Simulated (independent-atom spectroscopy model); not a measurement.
## LiMg₆Cd: ion backscattering

Material: LiMg₆Cd, density 2.505 g/cm³ (from a DFT-relaxed cell). Calculated for a thin film: kinematic factor at the mean atomic weight, Rutherford cross section in the laboratory frame with L'Ecuyer screening, area = atoms × cross section. Energy loss, isotope splitting and nuclear resonances are left out, resolution is ideal, and atoms about as light as the ion give no peak.

Conditions: 0.1 MeV ¹H ions, scattering angle 150°.

| energy (keV) | assignment | relative intensity | kinematic factor | cross section (b/sr) |
| --- | --- | --- | --- | --- |
| 57.9 | Li | 0.41 | 0.5794 | 1.29 |
| 85.7 | Mg | 40.3 | 0.8566 | 21.1 |
| 96.7 | Cd | 100.0 | 0.9671 | 313 |

**Question.** How do the shares of the listed intensity compare with the atomic fractions?

**Answer.** Cd: 71.0 % of the intensity, 12.5 % of the atoms; Mg: 28.7 % of the intensity, 75.0 % of the atoms; Li: 0.3 % of the intensity, 12.5 % of the atoms. The Rutherford cross section grows roughly as Z².
